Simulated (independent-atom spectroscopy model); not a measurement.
Calculated thin-foil intensities (RBEB ionisation, xraylib yields and rates) for an ideal detector. Only a fixed set of main lines is modelled (Kα, Kβ; from Sc Lℓ, Lη, Lα, Lβ1-4,6,15, Lγ1-3; from Gd Mα and Mβ, which are rough), and Siegbahn partners within 80 eV are merged at their weighted mean. Lines under 0.5 % are left out. Conditions: 60 keV beam, spectrum up to 20 keV.

Question: Every element of the compound shows at least one peak. Which elements are present, and in what ratio?

```
energy (keV)  relative intensity
       1.487               100.0
       1.554                 1.3
       2.133                 1.2
       2.424                31.4
       2.537                11.3
       2.610                 2.5
       2.675                 1.4
       2.791                0.51
      18.251                 2.5
      18.367                 4.7
```

In this model the signal per atom, relative to the largest, is 0.796 for the peak at 1.487, 1.00 for the peak at 2.424.

Answer: Al₄Tc. Assignments: 1.487 Al Kα1,2, 1.554 Al Kβ1,3, 2.133 Tc Lℓ, 2.424 Tc Lα1,2, 2.537 Tc Lβ1, 2.610 Tc Lβ3,4, 2.675 Tc Lβ2,15, 2.791 Tc Lγ1, 18.251 Tc Kα2, 18.367 Tc Kα1. Intensity over signal per atom gives Al 100.0/0.796 ≈ 130, Tc 31.4/1.00 ≈ 31, in the ratio 4 : 1.
